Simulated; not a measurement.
TeRh as a host for Cu

All numbers below come from DFT PBE+D3(BJ), scalar-relativistic, plane waves, PAW.

Settings: cutoff 420 eV, Γ-centred mesh 12×12×6 on the computed 4-atom cell, Gaussian smearing of 0.10 eV; no spin polarisation for the host; each changed cell takes a mesh and smearing chosen by its own gap and starts from the host's moments or customary ones, or runs without spin. Cells and atoms are relaxed to the nearest stationary point that keeps the symmetry of their start (forces under 0.02 to 0.04 eV/Å, stress under 0.1 to 0.2 GPa); energies are at zero smearing, without zero-point or thermal terms.

Relaxed host (gap on the mesh 0 eV):

```yaml
crystal:
  lattice:
    - [4.01416, 0.00000, 0.00000]
    - [-2.00708, 3.47636, 0.00000]
    - [0.00000, 0.00000, 5.62417]
  atoms:
    - { symbol: Te, position: [0.33333, 0.66667, 0.25000] }
    - { symbol: Te, position: [0.66667, 0.33333, 0.75000] }
    - { symbol: Rh, position: [0.00000, 0.00000, 0.00000] }
    - { symbol: Rh, position: [0.00000, 0.00000, 0.50000] }
```

Cases: (1) 2 Cu in a 1×1×1 repeat of the cell, at (0.333 0.667 0.750), (0.667 0.333 0.250) in fractions of that repeat, 2.32 Å from the nearest atom of the relaxed host.

Problem. Give the energy per Cu taken from Cu metal (negative: uptake is favourable), the mean voltage, the swelling and the final surroundings.

Solution.
```
case formula energy per Cu (eV) mean voltage (V)  ΔV (%) principal strains (%) nearest host atoms of the first Cu gap (eV)
   1   CuTeRh                1.02             -1.02   +22.1       +10.4 +10.4 +0.1               11 (RhTe) from 2.56 Å         0
```

Each ion keeps what symmetry its start has, so a lower place off a symmetric site can be missed, above all for H.

Voltages count 1 electron per Cu and hold for the ions inside the host, not for its break-up into other phases.

Relaxed structure of case 1:

```
Te Rh Cu
1.0
     4.43359    0.00000    0.00000
    -2.21680    3.83961    0.00000
     0.00000    0.00000    5.62748
Te Rh Cu
2 2 2
Direct
  0.33333 0.66667 0.25000
  0.66667 0.33333 0.75000
  0.00000 0.00000 0.00000
  0.00000 0.00000 0.50000
  0.33333 0.66667 0.75000
  0.66667 0.33333 0.25000
```

Spin-orbit coupling is left out.

Cost: 2 runs of about 2.5 core-minutes in all, on Arm Neoverse V1 (shared hosts).